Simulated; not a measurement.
A run. Input:

Input:
```yaml
crystal:
  lattice:
    - [1.8781910556, 1.0843741116, 3.5147445524]
    - [-1.8781910556, 1.0843741116, 3.5147445524]
    - [0.0, -2.1687482231, 3.5147445524]
  atoms:
    - { symbol: As, position: [0.226, 0.226, 0.226] }
    - { symbol: As, position: [0.774, 0.774, 0.774] }
kpoints:
  mp_grid: { grid: [8, 8, 8] }
basis: { xc_grid: 2 }
hamiltonian:
  xc: lda
  pseudopotentials: { kind: paw }
scf:
  occupations: { method: gaussian, width: 0.05 }
relax:
  f_tol: 0.02
  max_steps: 150
  cell: {}
output: { eigenvalues: true }
```

Output (shortened):

```
Pseudopotential: As, paw, valence charge 15
Functional definition: SPW92
Crystal: 2 atoms, lattice volume = 42.950 Å³
Basis set: ecut = 420 eV, 845 PW (Γ), exchange–correlation on 60×60×60 points (8 copies of the dense FFT grid, shifted against one another)
Bands: 19, of which v1, the nominal top of the filled ones, is band 15 counted from 1 (14 counted from 0)
Symmetry: 12 space group operations
Space group: R-3m (ITA 166), of the structure as read, at distance tolerance 3.5e-5 Å
k-points: 65 of 512
SCF 1 converged in 6 iterations: F = -9547.332191 eV  dr2 = 7.78e-9
relax step   1: F+E_penalty+E_count = -9547.33219058 eV  Δ(F+E_penalty+E_count) = +0.000e0 eV  max|allowed force component| = 2.626e-1 eV/Å  Δτ_max = 0.0000 Å  P = -1.135 GPa  Ω = 42.950 Å³  (6 SCF iters, dr2 threshold 1.00e-7 eV, accepted)
Crystal: 2 atoms, lattice volume = 39.722 Å³
Basis set: ecut = 420 eV, 773 PW (Γ), exchange–correlation on 60×60×60 points (8 copies of the dense FFT grid, shifted against one another)
SCF 2 converged in 6 iterations: F = -9547.339770 eV  dr2 = 8.29e-10
relax step   2: F+E_penalty+E_count = -9547.33977028 eV  Δ(F+E_penalty+E_count) = -7.580e-3 eV  max|allowed force component| = 1.816e-1 eV/Å  Δτ_max = 0.0662 Å  P = +1.718 GPa  Ω = 39.722 Å³  energy of the carried Pulay correction = +6.753e-4 eV  (6 SCF …
Crystal: 2 atoms, lattice volume = 41.044 Å³
Basis set: ecut = 420 eV, 809 PW (Γ), exchange–correlation on 60×60×60 points (8 copies of the dense FFT grid, shifted against one another)
SCF 3 converged in 6 iterations: F = -9547.353977 eV  dr2 = 1.38e-10
relax step   3: F+E_penalty+E_count = -9547.35397654 eV  Δ(F+E_penalty+E_count) = -1.421e-2 eV  max|allowed force component| = 3.684e-2 eV/Å  Δτ_max = 0.0237 Å  P = -0.120 GPa  Ω = 41.044 Å³  energy of the carried Pulay correction = +3.924e-4 eV  (6 SCF …
Crystal: 2 atoms, lattice volume = 40.936 Å³
SCF 4 converged in 6 iterations: F = -9547.355948 eV  dr2 = 1.81e-12
relax step   4: F+E_penalty+E_count = -9547.35594842 eV  Δ(F+E_penalty+E_count) = -1.972e-3 eV  max|allowed force component| = 3.859e-2 eV/Å  Δτ_max = 0.0002 Å  P = -0.031 GPa  Ω = 40.936 Å³  energy of the carried Pulay correction = +4.152e-4 eV  (6 SCF …
Crystal: 2 atoms, lattice volume = 40.579 Å³
Basis set: ecut = 420 eV, 803 PW (Γ), exchange–correlation on 60×60×60 points (8 copies of the dense FFT grid, shifted against one another)
SCF 5 converged in 6 iterations: F = -9547.327443 eV  dr2 = 2.62e-10
relax step   5: F+E_penalty+E_count = -9547.32744343 eV  Δ(F+E_penalty+E_count) = +2.850e-2 eV  max|allowed force component| = 2.678e-1 eV/Å  Δτ_max = 0.0059 Å  P = -0.187 GPa  Ω = 40.579 Å³  energy of the carried Pulay correction = +4.909e-4 eV  (6 SCF …
Crystal: 2 atoms, lattice volume = 40.877 Å³
SCF 6 converged in 7 iterations: F = -9547.356809 eV  dr2 = 1.57e-11
relax step   6: F+E_penalty+E_count = -9547.35680913 eV  Δ(F+E_penalty+E_count) = -8.607e-4 eV  max|allowed force component| = 3.392e-3 eV/Å  Δτ_max = 0.0005 Å  P = -0.047 GPa  Ω = 40.877 Å³  energy of the carried Pulay correction = +4.276e-4 eV  (7 SCF iters, accepted)
Crystal: 2 atoms, lattice volume = 40.815 Å³
Basis set: ecut = 420 eV, 797 PW (Γ), exchange–correlation on 60×60×60 points (8 copies of the dense FFT grid, shifted against one another)
SCF 7 converged in 6 iterations: F = -9547.356862 eV  dr2 = 8.39e-13
relax step   7: F+E_penalty+E_count = -9547.35686161 eV  Δ(F+E_penalty+E_count) = -5.248e-5 eV  max|allowed force component| = 3.770e-3 eV/Å  Δτ_max = 0.0010 Å  P = -0.003 GPa  Ω = 40.815 Å³  energy of the carried Pulay correction = +4.408e-4 eV  (6 SCF …
Crystal: 2 atoms, lattice volume = 40.815 Å³
Basis set: ecut = 420 eV, 797 PW (Γ), exchange–correlation on 54×54×54 points (8 copies of the dense FFT grid, shifted against one another)
SCF 8 converged in 6 iterations: F = -9547.356496 eV  dr2 = 1.06e-13
relax step   8: F+E_penalty+E_count = -9547.35649617 eV  Δ(F+E_penalty+E_count) = +3.654e-4 eV  max|allowed force component| = 3.826e-3 eV/Å  Δτ_max = 0.0000 Å  P = -0.007 GPa  Ω = 40.815 Å³  stress off target by 1.25e-2 GPa  SCF on the basis re-selected at …
SCF converged after 6 iterations
Free energy (F): -9547.356496 eV
Harris-Foulkes:  -9547.356496 eV  (|F-HF|=0.00e0)
Internal energy: -9547.356046 eV  (E = F + TS)
E sigma→0 (E₀):  -9547.356271 eV
Entropy (-TS):   -0.000450 eV (-0.225 meV/atom)
Fermi energy:    11.355828 eV
--- Per-component energies (eV) ---
  E_band       = -455.154438
  E_kinetic    = 207.247527
  E_local      = -3228.866044  (includes V_loc(G=0)·N_el)
  E_nonlocal   = -1330.805406
  E_hartree    = 1800.862171
  E_xc         = -158.779245
  E_vxc        = -160.145665  (∫ρ·V_xc dr)
  E_paw        = -3506.175480  (= ΣΔE_a)
  E_vpaw       = 455.690788  (= ΣTr[D̂ρ^β])
  E_aug_tail   = 0.000017  (compensation charges beyond the density's cutoff)
  E_ewald      = -3334.990047
  E_core_change = 4.150460  (= ΣΔE_core)
  E_smearing   = -0.000450  (= −TS)
  E_closure    =  0.000000  (closes the sum)
  Σ components = -9547.356496   (vs F -9547.356496, Δ=0.00e0)
--- Forces (eV/Å), atoms counted from 1 ---
  atom   1  As     0.00000000     0.00000000     0.00382624
  atom   2  As     0.00000000     0.00000000    -0.00382624
  max |Σ_I F_I| component: 2.31e-18 eV/Å
--- Stress (GPa, compression-positive) ---
       -0.012538       0.000000       0.000000
        0.000000      -0.012538       0.000000
        0.000000       0.000000       0.003939
  P = ⅓ Tr σ = -0.0070 GPa (-0.070 kbar)
--- Band table (eV; the first three rows and the last of 65) ---
  k-point 0: bands = ["-25.1725", "-25.1725", "-25.1237", "-25.1237", "-25.0955", "-25.0528", "-25.0528", "-25.0426", "-25.0058", "-25.0058", "-4.0863", "5.7055", "8.9147", "9.1200", "9.1200", "13.3847", "14.4248", "14.4248", "17.7719"]
  k-point 1: bands = ["-25.1698", "-25.1676", "-25.1219", "-25.1203", "-25.0938", "-25.0552", "-25.0538", "-25.0456", "-25.0101", "-25.0090", "-3.8715", "4.8296", "8.8919", "9.0245", "9.4024", "13.4298", "13.9860", "14.0631", "16.9856"]
  k-point 2: bands = ["-25.1627", "-25.1538", "-25.1170", "-25.1110", "-25.0889", "-25.0619", "-25.0586", "-25.0528", "-25.0212", "-25.0174", "-3.2341", "3.0432", "8.7892", "8.8339", "9.9143", "12.6881", "13.0546", "13.1825", "17.4032"]
  k-point 64: bands = ["-25.1513", "-25.1513", "-25.1153", "-25.1153", "-25.0865", "-25.0575", "-25.0575", "-25.0505", "-25.0298", "-25.0298", "-2.3270", "0.7587", "9.4842", "9.4842", "10.5262", "11.5723", "11.5723", "12.8077", "19.8142"]
--- Relaxed structure (7 steps of the walk, 6 accepted, 1 SCFs on fresh bases) ---
  F+E_penalty+E_count = -9547.35649617 eV   max|allowed force component| = 3.826e-3 eV/Å   (the final SCF, on the basis selected at the relaxed cell)
  cell:  # Å, volume = 40.8148 Å³
    - [1.8831393719070548, 1.087231023307876, 3.3224795364304107]
    - [-1.8831393719070548, 1.087231023307876, 3.3224795364304107]
    - [0.0, -2.174462046568487, 3.322479536445878]
  atoms:
    - { symbol: As, position: [0.23009065799979941, 0.23009065799979941, 0.2300906579997994] }
    - { symbol: As, position: [0.7699093420002009, 0.7699093420002009, 0.7699093420002009] }
```

Cost: about 25 core-seconds (a rough figure) on shared cores.

Symmetry was held in the LDA relaxation. Spin–orbit coupling is left out wherever it is not named.

Potentials: the later of the program's two PAW sets.

The program is a plane-wave DFT code.
